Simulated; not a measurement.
BeRh (CsCl type, Pm-3m) at seven volumes, LDA in a plane-wave PAW code, scaled uniformly. One row is withheld.

| V (Å³/atom) | P (GPa) |
|---|---|
| 9.263 | 28.30 |
| 9.568 | 17.28 |
| 9.873 | ? |
| 10.179 | 0.01 |
| 10.484 | -6.72 |
| 10.789 | -12.43 |
| 11.095 | -17.28 |

Question: Fit the shown pressures and predict the withheld one.

Answer: P = (3/2)B₀(x^(7/2) − x^(5/2))[1 + (3/4)(B′ − 4)(x − 1)] with x = (V₀/V)^(2/3). Least squares on the six rows gives V₀ = 10.179 Å³/atom, B₀ = 243 GPa, B′ = 4.46. At V = 9.873, x = 1.0206 and P = 7.94 GPa. The run itself gave 7.93 GPa.

The workflow started from a Materials Project entry (that database holds measured and hypothetical structures alike); the Crystallography Open Database copy checked does not list it. Its standing as an ambient phase is unchecked. Symmetry was held in the LDA relaxation; of distortions, only those at the zone centre were tested. The run is not spin-polarised.

Potentials: the later of the program's two PAW sets.
